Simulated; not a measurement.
The relaxed structure here is a generated cell of NbP: the first start was made by placing the elements on the sites of a structure type, and the end was not matched to a known phase here, so it may be hypothetical.

One stationary structure of NbP. Space group P4/nmm (No. 129), AFLOW prototype AB_tP4_129_c_c (B11, as in TiCu). Calculation: PBEsol (plane waves to 420 eV, PAW, scalar-relativistic).

Space group P4/nmm, origin choice 1 (No. 129); a = 3.3308 Å, b = 3.3308 Å, c = 5.4813 Å, α = 90.00°, β = 90.00°, γ = 90.00°

```
atom  site  symmetry       x       y       z
----  ----  --------  ------  ------  ------
P       2c       4mm  0.0000  0.5000  0.1621
Nb      2c       4mm  0.5000  0.0000  0.3273
```

```yaml
volume_per_atom: 15.20 Å³
band_gap: no gap (metallic)
Density of states at the Fermi level: about 0.49 states/eV/atom (0.05 eV Fermi–Dirac broadening, 14×14×9 k-mesh)
shortest_distances: Nb–P 2.52 Å; P–P 2.95 Å; Nb–Nb 3.02 Å
k-mesh: 14×14×9
```

No spin polarisation in the result.

The run could not lose the symmetry of its start; a randomly shaken copy of 8 atoms returns to this structure.
